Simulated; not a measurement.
## Stress against strain in Bi

```
CELL_PARAMETERS angstrom
2.27300 1.31232 3.95400
-2.27300 1.31232 3.95400
0.00000 -2.62463 3.95400
ATOMIC_POSITIONS crystal
Bi 0.23389 0.23389 0.23389
Bi 0.76611 0.76611 0.76611
```

Atom numbers follow the list: Bi1, Bi2.

Structure: COD 9009658, as refined from experiment and not relaxed.

Spin–orbit coupling is left out, though it moves levels of the heavy atoms by tenths of an eV or more.

Method: DFT, LDA, all-electron LAPW, scalar-relativistic.

The runs use a Γ-centred 11×11×11 k mesh, Fermi–Dirac smearing of 0.03 eV, basis error target 0.25 meV/atom, no spin polarisation.

The strain is applied along the Cartesian axes of the cell as listed (the other components stay zero). Fractional coordinates are held (clamped ions).

σ is the change of stress from the unstrained cell, whose pressure is -1.83 GPa (positive in compression); in σ tension is positive, so slopes are stress–strain coefficients at that pressure. In a metal the k mesh adds noise.

Only quantities that a quadratic follows smoothly over the whole series are listed; rougher ones are left out.

```csv
εzz,σzz (GPa),σxx (GPa)
-0.0300,-1.72,-1.04
-0.0200,-1.12,-0.67
0.0000,0.00,0.00
0.0100,0.53,0.30
0.0200,1.03,0.59
0.0300,1.51,0.85
```

(1) Fit the series and read off the stiffness at zero strain.

(2) One run, at εzz = -0.0100, is withheld. Predict its row.

Answers

(1) Least-squares fits y = p0 + p1 x + p2 x² to the rows give σzz (GPa): p1 = 53.8, p2 = -120; σxx (GPa): p1 = 31.5, p2 = -100. So C33 = 54 GPa and C13 = 31 GPa, for these axes.

(2) The fits give -0.55, -0.33; the run gave -0.55, -0.32.

Time and hardware: 7 timed runs behind this (inputs of 2 atoms) took 84 s to 2.3 min of wall time each (median 87 s), on one thread of Arm Neoverse V1 or Arm Neoverse V2. Launch command: `dft run input.yaml --threads 1 --pin off --max-ram 3072MiB --backend cpu --events-out ev --progress --plain --runs-dir out`. The hosts were shared, so the times are rough. The program was a development build.
